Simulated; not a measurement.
# What moves the field gradients of K₃MgPCO₇?

Cell of run 1: a computed structure from the Materials Project (it need not be an observed phase).

Space group P2_1/m (No. 11); a = 5.6525, b = 6.9291, c = 9.6241 Å, β = 90.31°.

```
site  Wyckoff  site symmetry       x       y       z
  K1       2e              m  0.2393  0.2500  0.9262
  K2       4f              1  0.7406  0.0130  0.7196
  Mg       2e              m  0.2299  0.7500  0.6417
   P       2e              m  0.2733  0.2500  0.5741
   C       2e              m  0.2573  0.7500  0.9110
 O13       2e              m  0.7372  0.2500  0.9542
 O14       2e              m  0.0566  0.7500  0.8429
 O15       2e              m  0.4511  0.7500  0.8378
 O16       4f              1  0.2418  0.0669  0.6664
 O18       2e              m  0.5280  0.2500  0.5117
 O19       2e              m  0.9113  0.7500  0.5460
```

One atom of each set is listed.

All runs are DFT with the program (plane waves and PAW, scalar-relativistic unless spin–orbit coupling is named, Γ-centred meshes, Fermi–Dirac smearing where given) in this cell.

Run 1: PBE, atoms as given; 420 eV, 4×3×2 k-points, smearing 0.02 eV.
Run 2: r2SCAN, atoms as given; 500 eV, 4×3×2 k-points, smearing 0.02 eV.
Run 3: PBE, gradients read without the response of the cores, atoms as given; 420 eV, 4×3×2 k-points, smearing 0.02 eV.

| run | C V_zz (η) | O13 V_zz (η) | O14 V_zz (η) | O15 V_zz (η) |
| --- | --- | --- | --- | --- |
| 1 | 2.44 (0.05) | 11.96 (1.00) | 11.76 (0.77) | 11.76 (0.73) |
| 2 | ? | ? | ? | ? |
| 3 | 2.46 (0.04) | 12.32 (0.99) | 12.11 (0.76) | 12.11 (0.72) |

V_zz in 10²¹ V/m²; 4 of the 11 sets of like atoms are followed.

Task: Estimate the row of run 2.

Result: C: 2.93 (0.05); O13: -12.43 (1.00); O14: 12.26 (0.78); O15: 12.25 (0.73). It lies nearest to run 3, from whose tensors on these sites it differs by 0.47 at most (largest principal value of the difference, on C). Taken one at a time, the functional (r2SCAN with its higher cutoff) moves the tensors on these sites by up to 0.50 (largest principal value of the change, on O14), the response of the cores by 0.36 (O13). On some sites the largest principal value moves to another axis from run to run, and the sign of V_zz can flip with it. On O13 η is near 1, so the change of sign is little more than a relabelling of axes.

In runs 1, 2, 3 the atoms aren't at the calculated equilibrium (largest force 0.30, 0.81, 0.30 eV/Å).

Timing: 3 timed runs behind this (inputs of 26 atoms) needed 31 to 74 s of wall time each, on one thread of AMD EPYC 9R14 (Zen 4). Launch command: `dft run input.yaml --threads 1 --pin off --max-ram 2560MiB --backend cpu --events-out ev --progress --plain --runs-dir out`. The hosts were shared with other jobs. The program was a development build.
